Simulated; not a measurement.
A starting guess for GeMo:

```
CELL_PARAMETERS angstrom
      3.17037     0.00000     0.00000
      0.00000     3.17037     0.00000
      0.00000     0.00000     3.17037
ATOMIC_POSITIONS crystal
  Mo 0.00000 0.00000 0.00000
  Ge 0.50000 0.50000 0.50000
```

Task: What pressure does the unnamed program at the PBE level (PAW) find here?

Result: -6.8 GPa.

Task: Cell and atoms are relaxed under the start's symmetry. What changes?

Result: The volume shrinks by 3.9 % and the energy changes by -13 meV/atom; space group Pm-3m. Structure at the end of this first relaxation, on a coarse k-mesh:
```
CELL_PARAMETERS angstrom
      3.12893     0.00000     0.00000
      0.00000     3.12893     0.00000
      0.00000     0.00000     3.12893
ATOMIC_POSITIONS crystal
  Mo 0.00000 0.00000 0.00000
  Ge 0.50000 0.50000 0.50000
```

The cell is a constructed one: a structure type filled with these elements; neither database checked (COD, Materials Project) lists it. Whether it is the stable phase at ambient conditions was not checked. The PBE relaxation kept the symmetry of its start; its stability against distortions is not shown here. The run is not spin-polarised.

Potentials: the later of the program's two PAW sets.
